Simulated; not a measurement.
Values for one crystal, relaxed and computed with r²SCAN in a plane-wave PAW code; other levels are named.

| Quantity | Result |
|---|---|
| Volume per atom | 16.10 Å³ |
| Electronic character | metallic (no gap) |
| Density of states at the Fermi level | 0.45 states/eV per atom (mean over ±0.08 eV) |
| Formation energy from the elements (no fitted shifts) | -73 kJ/mol of atoms |

### Question
Which of these materials gives this?
A) La2MgSi2, P4/mbm (La on 4h, Mg on 2a, Si on 4g)
B) YCoSi2, Cmcm (Y on 4c, Co on 4c, Si on 4c, Si on 4c)
C) Y5S7, C2/m (Pearson symbol mS24)
D) Y2Al3Si2, C2/m (Y on 4i, Al on 4i, Al on 2a, Si on 4i)

### Answer
B, YCoSi2, Cmcm (Y on 4c, Co on 4c, Si on 4c, Si on 4c)

The workflow started from a Materials Project entry (that database holds measured and hypothetical structures alike); the Crystallography Open Database copy checked does not list it. Its standing as an ambient phase is unchecked. The cell was relaxed with r²SCAN under the symmetry of its start; its stability against distortions is not shown here. The run is not spin-polarised. The references are the lowest solids computed at this level, not always the standard phases. Spin–orbit coupling is left out wherever it is not named.

Potentials: the earlier of the program's two PAW sets.
